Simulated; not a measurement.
Consider the following.

Relaxed hypothetical TaAs (CsCl type):

```xyz
4
Lattice="6.3562 0.0000 0.0000 0.0000 3.1781 0.0000 0.0000 0.0000 3.1781" Properties=species:S:1:pos:R:3 pbc="T T T"
Ta     0.0000     0.0000     0.0000
Ta     3.1781     0.0000     0.0000
As     1.5891     1.5891     1.5891
As     4.7672     1.5891     1.5891
```

A phonon eigenvector at X = (0.5, 0.0, 0.0) is frozen into this cell: atom i moves by Q times the vector below, so Q is the largest atomic displacement, in Å. The cell is held. It is one choice among 2 degenerate patterns. (q is in reciprocal vectors of the primitive cell; the cell shown is doubled to hold the pattern.)

```tsv
atom	x	y	z
Ta1	0.000	0.000	1.000
Ta2	0.000	0.000	-1.000
```

Atoms not listed stay in place.

Method: PBEsol (plane waves to 420 eV, PAW, scalar-relativistic). k mesh 8×15×15 (Γ-centred), Fermi-Dirac smearing 0.05 eV. Energies are smeared free energies. With partly filled bands, energies and forces of such displacements shift with the k mesh and the smearing. Spin-orbit coupling is left out, though Ta is heavy. TaAs is run without spin polarisation. TaAs was placed on the CsCl prototype; in this space group it isn't among the measured cells at hand, so it is a hypothetical phase, unless it forms under other conditions. TaAs was relaxed with its symmetry unable to fall. ΔE is measured from the undisplaced structure.

The scan covers Q from -0.180 to 0.180 Å in 13 points.

**Question.** Which space group does the distorted structure have?

**Answer.** Pmma (No. 51), lowered from Pm-3m.

**Question.** What is the energy change at Q = 0.180 Å?

**Answer.** 189 meV/cell.

**Question.** What harmonic wavenumber does the curvature at Q = 0 give?

**Answer.** 94 cm⁻¹.

(For displaced atoms, the force is minus the slope of the energy, and its curvature is a force constant, which sets phonon frequencies.)
